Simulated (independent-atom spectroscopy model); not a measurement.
# X-ray reflectivity of La₂O₃ / SiO₂ / InP

Calculated: specular X-ray reflectivity by Parratt recursion with Névot-Croce roughness and Henke factors; no beam divergence or background; θ is the grazing angle of incidence, not 2θ. Photon energy 8047.8 eV; layers from the top.

| layer | density (g/cm³) | thickness (nm) | roughness of its top (nm) |
| --- | --- | --- | --- |
| La₂O₃ | 5.84 | 54.5 | 0.37 |
| SiO₂ | 2.05 | 4.67 | 0.19 |
| InP | 4.81 | substrate | 0.37 |

```csv
θ (°),log₁₀ R
0.07,-0.03
0.09,-0.04
0.11,-0.05
0.13,-0.06
0.15,-0.07
0.17,-0.08
0.19,-0.09
0.21,-0.11
0.23,-0.13
0.25,-0.15
0.27,-0.19
0.29,-0.25
0.31,-0.36
0.33,-0.56
0.35,-0.79
0.37,-0.97
0.39,-1.13
0.41,-1.35
0.43,-1.29
0.45,-1.65
0.47,-1.64
0.49,-1.56
0.51,-2.02
0.53,-1.92
0.55,-1.77
0.57,-2.21
0.59,-2.29
0.61,-1.98
0.63,-2.24
0.65,-2.70
0.67,-2.25
0.69,-2.27
0.71,-2.80
0.73,-2.66
0.75,-2.42
0.77,-2.67
0.79,-3.03
0.81,-2.73
0.83,-2.69
0.85,-2.99
0.87,-3.09
0.89,-2.92
0.91,-2.96
0.93,-3.13
0.95,-3.23
0.97,-3.17
0.99,-3.12
1.01,-3.23
1.03,-3.48
1.05,-3.36
```

The reflectivity stays below one half from 0.31° on. Away from its ends the grid shows 10 minima deeper than 0.02 in log₁₀ R, and log₁₀ R is -3.4 at 1.05°. Above the critical angle this step would barely resolve the fastest fringes.
